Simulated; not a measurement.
Here is the system:

BaTbO$_{3}$:
```xyz
10
Lattice="0.0000 4.2910 4.2910 4.2910 0.0000 4.2910 4.2910 4.2910 0.0000" Properties=species:S:1:pos:R:3 pbc="T T T"
Ba     2.1455     2.1455     2.1455
O      2.1455     4.2910     4.2910
O      4.2910     6.4364     4.2910
O      4.2910     4.2910     6.4364
Tb     0.0000     0.0000     0.0000
Ba     6.4364     6.4364     6.4364
O      6.4364     4.2910     4.2910
O      4.2910     2.1455     4.2910
O      4.2910     4.2910     2.1455
Tb     4.2910     4.2910     4.2910
```
The run is spin-polarised.

This is the PBEsol-relaxed structure.

Q: All from DFT-PBEsol with PAW potentials, unless another level is named. Give the Bader charges.

A: Ba +1.53, O -1.24, Tb +2.18 e.

Space group Pm-3m (cubic perovskite). The workflow started from an entry of the Crystallography Open Database (COD), which files this formula under 3 space groups. Its standing as an ambient phase is unchecked. Symmetry was held in the PBEsol relaxation, as lowered by the spin order; whether a distortion lowers the energy is not shown. Magnetic state: antiferromagnetic, chosen from 4 collinear starts compared on coarse meshes (ties went to the first, and starts can fall back to one state), not a proven ground state. Caveat: open 4f shells can settle in a state that is not the lowest. No Hubbard U is applied. Spin–orbit coupling is left out wherever it is not named.

Potentials: the later of the program's two PAW sets.
